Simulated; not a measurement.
A comparison from first-principles data. An absorber needs a gap near the optimum for sunlight and strong absorption just above it, so that a thin film suffices.

The reference row is CdTe. The sun is a 5800 K black body (k_BT_s = 0.4998 eV). The spin–orbit shift found at the semilocal level is added to the hybrid gap.

Where the numbers come from: HSE06 gap: HSE06 on the r²SCAN cell, no spin–orbit coupling; spin–orbit shift: r²SCAN, with minus without spin–orbit coupling; the direct offset: r²SCAN; ε₁, ε₂: r²SCAN, independent particles, 0.5 eV above the lowest direct gap.

Runs started from generated or typed cells of the structure named: CdTe. Whether these are the forms stable at ambient conditions was not checked: CsZn4P3 (P4/mmm, tP8); BaGaGeH (P3m1, hP4); CsGeI3 (R3m, hR5). Spin–orbit coupling is left out unless named.

| crystal | HSE06 gap (eV) | spin–orbit shift (eV) | direct minus fundamental gap (eV) | ε₁ | ε₂ |
|---|---|---|---|---|---|
| CsZn4P3 (P4/mmm, tP8) | 0.90 | −0.02 | 0.00 | 9.81 | 0.12 |
| BaGaGeH (P3m1, hP4) | 0.88 | −0.06 | 0.01 | 19.11 | 4.12 |
| CdTe (zinc blende), reference | 1.51 | −0.26 | 0.00 | 8.90 | 1.33 |
| CsGeI3 (R3m, hR5) | 1.32 | −0.10 | 0.00 | 8.08 | 1.23 |
| AgI (wurtzite) | 2.53 | −0.22 | 0.00 | 5.55 | 0.79 |

Definitions used: gap = HSE06 + shift; ultimate efficiency u = x Σ_j e^(−jx)(x²/j + 2x/j² + 2/j³)/6.494, x = E_g/k_BT_s; k = √((|ε| − ε₁)/2); depth = 2.303 ħc/(2kE) = 227.2 nm·eV/(kE), at E = gap + direct offset + 0.5 eV.

Q: From the table, find gap estimate, ultimate efficiency, extinction k and absorption depth for CsZn4P3 (P4/mmm, tP8).

A: 
- E_g = 0.90 + (−0.02) = 0.880 eV
- u at x = 0.880/0.4998 = 42.6 %
- k = √((√(9.81² + 0.12²) − 9.81)/2) = 0.0192
- absorption depth: 227.2/(0.0192 × (0.880 + 0.00 + 0.5)) = 8600 nm

Q: Put the candidates in order of ultimate efficiency, highest first.

A: The same steps for every row:

| crystal | gap estimate (eV) | ultimate efficiency (%) | extinction k | 90 % absorption depth (nm) |
|---|---|---|---|---|
| CsZn4P3 (P4/mmm, tP8) | 0.880 | 42.6 | 0.0192 | 8600 |
| BaGaGeH (P3m1, hP4) | 0.820 | 41.6 | 0.4686 | 360 |
| CdTe (zinc blende), reference | 1.250 | 43.1 | 0.2223 | 580 |
| CsGeI3 (R3m, hR5) | 1.220 | 43.4 | 0.2157 | 610 |
| AgI (wurtzite) | 2.310 | 22.9 | 0.1672 | 480 |

By ultimate efficiency (highest first): CsGeI3 (R3m, hR5) (43.4 ± 1.3) ≈ CdTe (43.1 ± 1.6) ≈ CsZn4P3 (P4/mmm, tP8) (42.6 ± 1.5) ≈ BaGaGeH (P3m1, hP4) (41.6 ± 1.9), AgI (22.9 ± 5.2). The ± follows from allowances picked for this note (HSE06 gap 10 %, spin–orbit shift 0.03 eV, 2 % for the model), carried to first order and added in quadrature; ≈ joins neighbours closer than their two ± added in quadrature. On this figure 0 of 4 candidates do clearly better than the reference.

Only crystals whose lowest direct gap lies within 0.1 eV of the fundamental one, with a spin–orbit shift under 0.6 eV, were drawn. The ultimate efficiency counts each photon above the gap as the gap energy, so it bounds the detailed-balance limit from above and peaks near 1.1 eV. The spectrum is shifted rigidly; excitons, phonon-assisted absorption and defects are left out. Where several phases of a formula are at hand, those over 0.1 eV/atom above the lowest were not drawn (by r²SCAN where it compared them, else by the largest value; a layered or molecular lowest phase counts only with a dispersion term); other phases could lie lower still. Rows are perfect crystals in the structures named, stable or not; films, defects and interfaces will differ. Rows were sampled with a lean to familiar crystals, related or not, whatever their agreement with measurement; tables with many equal figures were not kept. Limits of the draw: gap of 0.6 to 2.8 eV and within 0.1 eV of direct, shift under 0.6 eV, ε₂ over 0.03; no layered crystals or phases known only at other temperatures or pressures; no unfamiliar magnets, and cubic perovskites only if shown or known to be stable. As a rule kept out of such tables: 4f compounds, open-shell compounds run without a Hubbard term, cells found unstable in the tests at hand, cells close to a higher symmetry, and runs set to a pressure or over 12 % in volume from the crystal's fullest run.
